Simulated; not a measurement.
## MgO (rock salt): energy against volume

MgO (rock salt)

Space group Fm-3m (No. 225); a = b = c = 4.2141 Å, α = β = γ = 90.00°

| atom | site | symmetry | x | y | z |
|---|---|---|---|---|---|
| Mg | 4a | m-3m | 0.0000 | 0.0000 | 0.0000 |
| O | 4b | m-3m | 0.5000 | 0.5000 | 0.5000 |
(The calculation used a cell of 2 atoms; values per cell refer to that cell.)

This relaxed cell (volume V₀) is scaled evenly in all directions, its shape held. Symmetry pins the atoms to their sites.

Level of theory: PBEsol (plane waves to 420 eV, PAW, scalar-relativistic). k mesh 13×13×13 (Γ-centred), Fermi-Dirac smearing 0.05 eV. Energies are smeared free energies. Compression counts positive. MgO was relaxed with its symmetry unable to fall. The relaxation of MgO began in Pnma and ended in this group. ΔE is measured from the relaxed starting cell.

```json
[
 {"V (Å³/cell)": "16.84", "ΔE (eV/atom)": "0.0550", "P (GPa)": "20.6"},
 {"V (Å³/cell)": "17.21", "ΔE (eV/atom)": "0.0340", "P (GPa)": "15.6"},
 {"V (Å³/cell)": "17.59", "ΔE (eV/atom)": "0.0184", "P (GPa)": "11.1"},
 {"V (Å³/cell)": "17.96", "ΔE (eV/atom)": "0.0079", "P (GPa)": "7.0"},
 {"V (Å³/cell)": "18.34", "ΔE (eV/atom)": "0.0019", "P (GPa)": "3.3"},
 {"V (Å³/cell)": "18.71", "ΔE (eV/atom)": "0.0000", "P (GPa)": "0.0"},
 {"V (Å³/cell)": "19.08", "ΔE (eV/atom)": "0.0018", "P (GPa)": "-3.0"},
 {"V (Å³/cell)": "19.46", "ΔE (eV/atom)": "0.0069", "P (GPa)": "-5.7"},
 {"V (Å³/cell)": "19.83", "ΔE (eV/atom)": "0.0150", "P (GPa)": "-8.1"},
 {"V (Å³/cell)": "20.21", "ΔE (eV/atom)": "0.0258", "P (GPa)": "-10.3"},
 {"V (Å³/cell)": "20.58", "ΔE (eV/atom)": "0.0391", "P (GPa)": "-12.3"}
]
```

Derived quantities:

```yaml
pressure_at_the_smallest_volume: 20.6 GPa
energy_cost_of_the_largest_compression: 55.0 meV/atom
energy_cost_of_the_largest_expansion: 39.1 meV/atom
Bulk modulus B₀ (third-order Birch-Murnaghan fit): 157 GPa
Pressure derivative B₀′ (fit): 4.1
equilibrium_volume_of_the_fit: 9.36 Å³/atom
Pressure for 5 % compression (fit): 9.0 GPa
```

(A scan under strain: stresses follow from slopes of the energy per volume, elastic moduli from its curvatures.)
